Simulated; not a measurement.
A starting guess for Si3P4:

```
CELL_PARAMETERS angstrom
     -3.54367     3.54367     3.54367
      3.54367    -3.54367     3.54367
      3.54367     3.54367    -3.54367
ATOMIC_POSITIONS crystal
  Si 0.25000 0.62500 0.37500
  Si 0.75000 0.87500 0.12500
  Si 0.37500 0.25000 0.62500
  Si 0.12500 0.75000 0.87500
  Si 0.62500 0.37500 0.25000
  Si 0.87500 0.12500 0.75000
  P  0.16600 0.16600 0.16600
  P  0.50000 0.00000 0.33400
  P  0.00000 0.33400 0.50000
  P  0.33400 0.50000 0.00000
  P  0.66600 0.66600 0.66600
  P  0.50000 0.00000 0.83400
  P  0.83400 0.50000 0.00000
  P  0.00000 0.83400 0.50000
```

Q: What pressure and largest force component does r²SCAN (plane waves, PAW) find here?

A: 18.5 GPa and 0.39 eV/Å.

Q: Cell and atoms are relaxed under the start's symmetry. What changes?

A: The volume grows by 48.4 % and the energy changes by -638 meV/atom; space group I-43d. Structure at the end of this first relaxation, on a coarse k-mesh:
```
CELL_PARAMETERS angstrom
     -4.04239     4.04239     4.04239
      4.04239    -4.04239     4.04239
      4.04239     4.04239    -4.04239
ATOMIC_POSITIONS crystal
  Si 0.25000 0.62500 0.37500
  Si 0.75000 0.87500 0.12500
  Si 0.37500 0.25000 0.62500
  Si 0.12500 0.75000 0.87500
  Si 0.62500 0.37500 0.25000
  Si 0.87500 0.12500 0.75000
  P  0.99978 0.99978 0.99978
  P  0.50000 0.00000 0.50022
  P  0.00000 0.50022 0.50000
  P  0.50022 0.50000 0.00000
  P  0.49978 0.49978 0.49978
  P  0.50000 0.00000 0.00022
  P  0.00022 0.50000 0.00000
  P  0.00000 0.00022 0.50000
```

The cell is a constructed one: a structure type filled with these elements; neither database checked (COD, Materials Project) lists it. Whether it is the stable phase at ambient conditions was not checked. The r²SCAN relaxation kept the symmetry of its start; whether a distortion lowers the energy is not shown.

Potentials: the earlier of the program's two PAW sets. The files were generated under PBE; for other functionals the program regenerates the frozen cores, and for LDA and PBEsol the local potential too.
